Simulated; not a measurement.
Task: Free-standing sheets of PtS2, 1T layer and Ti2CO2, M2XT2 MXene (fcc sites)-type layer are relaxed with PBE (plane waves, PAW). Aligned at the vacuum level, what band offsets and what type of junction result?

Result: PtS2: VBM -6.36, CBM -4.60 eV; Ti2CO2: VBM -5.80, CBM -5.46 eV. Valence offset 0.56 eV (Ti2CO2 higher), conduction offset 0.86 eV (Ti2CO2 lower): type I (straddling).

Mismatch of the primitive lattice constants: 3.575 against 3.029 Å, 18.0 %.

Natural alignment of Kohn–Sham levels: no interface dipole, strain or quasiparticle shift.

All cells were relaxed under the symmetry of their starts (and spin orders); stability against distortions was not tested throughout. Rows with no word on spin ran without spin polarisation. Spin–orbit coupling is left out wherever it is not named. Constructed layers (a layer type filled with these elements): Ti2CO2, M2XT2 MXene (fcc sites)-type layer.

Potentials: the later of the program's two PAW sets.

Edges and masses are those of Kohn–Sham bands, whose gap is no quasiparticle gap.
